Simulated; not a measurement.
NbB:
```
CELL_PARAMETERS angstrom
      3.09256     0.00000     0.00000
     -1.54628     2.67824     0.00000
      0.00000     0.00000    32.00000
ATOMIC_POSITIONS crystal
  B  0.33333 0.66667 0.50000
  B  0.66667 0.33333 0.50000
  Nb 0.00000 0.00000 0.54757
  Nb 0.00000 0.00000 0.45243
```
Free-standing layer in the xy plane with vacuum along z and no interaction between images.

Relaxed with r²SCAN+D4. Special points in fractions of this cell's reciprocal vectors: Γ (0.000, 0.000, 0.000); M (0.500, 0.000, 0.000); K (0.333, 0.333, 0.000).

Question: List the band energies nearest the Fermi level at these points for DFT-r²SCAN+D4 with spin–orbit coupling with PAW potentials.

Answer: In eV from the Fermi level; about four levels below and three above (degenerate sets whole), none deeper than 8.9 eV; points with the same levels are listed once.

```
k                    below                above
-  -----------------------  -------------------
Γ  -0.22 -0.22 -0.05 -0.05  0.08 0.08 1.89 1.89
M  -3.80 -3.80 -3.14 -3.14  0.30 0.30 0.53 0.53
K  -0.34 -0.34 -0.29 -0.29  1.65 1.65 2.71 2.71
```

Space group P6/mmm (hexagonal MBene M2B2-type). The layer was typed in or built on a layer type; whether it exists free-standing was not checked. The r²SCAN+D4 relaxation kept the symmetry of its start; its stability against distortions is not shown here. The run is not spin-polarised.

Potentials: the later of the program's two PAW sets.
